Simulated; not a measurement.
**Polymorphs of Sc2SnS**

Computed with DFT PBE, scalar-relativistic, plane waves, PAW. All cells share a 420 eV cutoff and Γ-centred k meshes spaced at most about 0.3 Å⁻¹ (about 0.25 or finer for metals, 2π included). No spin polarisation.

The zero of energy is the elements' standard structures at the same level; no fitted shifts are applied. The references include grey tin.

These are static total energies at zero pressure. The comparison covers the computed candidates alone. The reference form of S is held partly by dispersion forces, which this level lacks.

Invented guesses were relaxed alike, and ends that match in structure were merged. ΔE counts from the first row. Coordination counts Sc or Sn atoms around S (for each partner element, those within 1.25 times its shortest distance or 1.15 times the sum of covalent radii, where it is the nearest in units of that sum or under 1.3). The ends were matched against large subsets of the Crystallography Open Database and the Materials Project, so a missing match doesn't prove that a structure is unreported.

```tsv
#	reached from	type and space group	atoms	Å³/atom	coordination	ΔE (meV/atom)	gap on mesh (eV)	in databases
1	BiPt2Pb type (P-6m2)	P-6m2 (No. 187)	4	21.0	S 6	0	0.00	no match
2	Bi2PdPt type (P-3m1)	P-3m1 (No. 164)	4	21.1	S 6	29	0.00	no match
3	random cell	P4/mmm (No. 123)	4	23.2	S 4	94	0.00	no match
4	SrCaO2 type (P4/mmm)	P4/mmm (No. 123)	4	22.1	S 6	105	0.00	no match
5	In2SnPb type (P4mm)	P4mm (No. 99)	4	24.1	S 5	252	0.00	no match
6	CeCoSb2 type (P4/nmm)	P4/nmm (No. 129)	8	23.7	S 4	398	0.00	no match
```

The lowest: Space group P-6m2 (No. 187), hexagonal, a = 3.549 Å, c = 7.711 Å. Sc has 3 S at 2.61 Å, 3 Sn at 3.04 Å, 1 Sc at 3.22 Å and 6 Sc at 3.55 Å; Sn has 6 Sc at 3.04 Å and 6 Sn at 3.55 Å; S is surrounded by 6 Sc at 2.61 Å. Its energy over the elements is −1.20 eV/atom. A negative formation energy is needed for stability but isn't enough: competing phases decide. An observed structure of this formula, if there is one, may be missing.

```cif
data_structure
_symmetry_space_group_name_H-M 'P-6m2'
_symmetry_Int_Tables_number 187
_cell_length_a 3.5486
_cell_length_b 3.5486
_cell_length_c 7.7115
_cell_angle_alpha 90.000
_cell_angle_beta 90.000
_cell_angle_gamma 120.000
_cell_volume 84.10
loop_
_atom_site_label
_atom_site_type_symbol
_atom_site_symmetry_multiplicity
_atom_site_Wyckoff_symbol
_atom_site_fract_x
_atom_site_fract_y
_atom_site_fract_z
_atom_site_occupancy
Sc1 Sc 2 i 0.66667 0.33333 0.29106 1
Sn1 Sn 1 a 0.00000 0.00000 0.00000 1
S1 S 1 d 0.33333 0.66667 0.50000 1
```

The second: Space group P-3m1 (No. 164), trigonal, a = 3.545 Å, c = 7.749 Å. Around Sc lie 3 S at 2.54 Å, 3 Sn at 3.13 Å and 9 Sc at 3.54–3.64 Å; Sn has 6 Sc at 3.13 Å, 6 Sn at 3.54 Å and 2 S at 3.87 Å; S has 6 Sc at 2.54 Å, 6 S at 3.54 Å and 2 Sn at 3.87 Å. Counting Sc or Sn atoms around S, the first and the second both have S 6. Cells relaxed within their symmetry can be saddle points.

```
CELL_PARAMETERS angstrom
3.54470 0.00000 0.00000
-1.77235 3.06980 0.00000
0.00000 0.00000 7.74919
ATOMIC_POSITIONS crystal
Sc 0.33333 0.66667 0.19392
Sc 0.66667 0.33333 0.80608
Sn 0.00000 0.00000 0.50000
S 0.00000 0.00000 0.00000
```

Some candidate types were left out of the draw beforehand, so a known form may be missing.
